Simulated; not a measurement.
Bi$_{2}$HSe$_{3}$:
```
CELL_PARAMETERS angstrom
      2.00623     1.15830    10.24813
     -2.00623     1.15830    10.24813
      0.00000    -2.31659    10.24813
ATOMIC_POSITIONS crystal
  Se 0.00118 0.00118 0.00118
  Bi 0.60472 0.60472 0.60472
  Bi 0.39903 0.39903 0.39903
  Se 0.21263 0.21263 0.21263
  Se 0.78620 0.78620 0.78620
  H  0.16190 0.16190 0.16190
```

Relaxed with LDA. Special points in fractions of this cell's reciprocal vectors: Γ (0.000, 0.000, 0.000); T (0.500, 0.500, 0.500); H2 (0.825, 0.175, 0.500); H0 (0.500, -0.175, 0.175); L (0.500, 0.000, 0.000); S0 (0.338, -0.338, 0.000); S2 (0.662, 0.000, 0.338); F (0.500, 0.000, 0.500).

**Question.** List the band energies nearest the Fermi level at these points for LDA in a plane-wave PAW code.

**Answer.** In eV from the Fermi level; about four levels below and three above (degenerate sets whole), none deeper than 8.9 eV; points with the same levels are listed once.

| k | below | above |
|---|---|---|
| Γ | -1.65 -1.65 -1.05 -0.25 | 0.97 0.97 1.64 |
| T | -1.93 -1.93 -1.83 -1.83 -1.70 | 0.25 1.16 1.16 |
| H2 | -2.96 -2.41 -1.90 -0.17 | 0.62 1.55 2.60 |
| L | -3.30 -1.92 -1.72 -0.50 | 0.99 1.38 1.95 |
| S0 | -2.81 -2.60 -1.87 -0.16 | 0.73 1.42 2.77 |
| F | -2.85 -2.28 -2.26 -0.60 | 1.00 1.50 1.77 |

Space group R3m. The start of the workflow was typed in or built on a structure type; neither database checked (COD, Materials Project) lists it. Whether it is the stable phase at ambient conditions was not checked. The cell was relaxed with LDA under the symmetry of its start; whether a distortion lowers the energy is not shown. A crystal of weakly bound layers computed without a dispersion correction: the cell and the soft elastic constants depend strongly on that. With an odd number of electrons in the cell and no spin polarisation, the count alone makes it a metal. Spin–orbit coupling is left out wherever it is not named.

Potentials: the earlier of the program's two PAW sets. The files were generated under PBE; for other functionals the program regenerates the frozen cores, and for LDA and PBEsol the local potential too.
